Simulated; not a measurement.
ZrO2:
```xyz
6
Lattice="3.5575 0.0000 0.0000 0.0000 3.5575 0.0000 0.0000 0.0000 5.1132" Properties=species:S:1:pos:R:3 pbc="T T T"
Zr     0.0000     0.0000     0.0000
Zr     1.7788     1.7788     2.5566
O      0.0000     1.7788     1.5004
O      0.0000     1.7788     4.0570
O      1.7788     0.0000     1.0562
O      1.7788     0.0000     3.6128
```

x, y and z are the axes in which the lattice vectors are written.

Question: Give the high-frequency dielectric tensor and the Born effective charge tensors of the independent atoms from DFPT, DFT-LDA with PAW potentials.

Answer: 
ε∞:
```
5.76  0.00  0.00
0.00  5.76  0.00
0.00  0.00  5.24
```
Z* of atom 1 (Zr), rows: field, columns: displacement, in e:
```
5.75  0.00  0.00
0.00  5.75  0.00
0.00  0.00  5.07
```
Z* of atom 3 (O), rows: field, columns: displacement, in e:
```
-3.56   0.00   0.00
 0.00  -2.18   0.00
 0.00   0.00  -2.54
```

Space group P4_2/nmc. This is a known high-temperature phase of the composition, computed here at zero pressure and temperature. The cell was relaxed with LDA under the symmetry of its start; its stability against distortions is not shown here. No spin polarisation was allowed. Spin–orbit coupling is left out wherever it is not named.

Potentials: the earlier of the program's two PAW sets. The files were generated under PBE; for other functionals the program regenerates the frozen cores, and for LDA and PBEsol the local potential too.
